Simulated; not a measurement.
A distorted cell of KNbO$_{3}$ (tetragonal-perovskite type, space group P4mm):

```xyz
5
Lattice="4.1213 0.0000 0.0000 0.0000 4.1213 0.0000 0.0000 0.0000 4.3604" Properties=species:S:1:pos:R:3 pbc="T T T"
Nb     2.0607     2.0607     2.0150
K      0.0000     0.0000     4.1308
O      2.0607     2.0607     3.8225
O      2.0607     0.0000     1.7875
O      0.0000     2.0607     1.7875
```

All values below come from PBE (plane waves to 420 eV, PAW, scalar-relativistic). k mesh 9×9×8 (Γ-centred), Fermi-Dirac smearing 0.05 eV. Energies are smeared free energies. Stress and pressure are positive under compression. KNbO3 is run without spin polarisation. KNbO3 was relaxed with its symmetry unable to fall. This is a high-temperature form of KNbO3.

**Question.** What is the stress tensor (GPa)?

**Answer.** 
```
  -11.9      0.0      0.0
    0.0    -11.9      0.0
    0.0      0.0     -4.1
```
The pressure, a third of the trace, is -9.3 GPa.

**Question.** It is the relaxed cell scaled evenly to V/V₀ = 1.100, atoms relaxed where free. What is its energy relative to the relaxed cell?

**Answer.** 43.3 meV/atom.

(A scan under strain: stresses follow from slopes of the energy per volume, elastic moduli from its curvatures.)
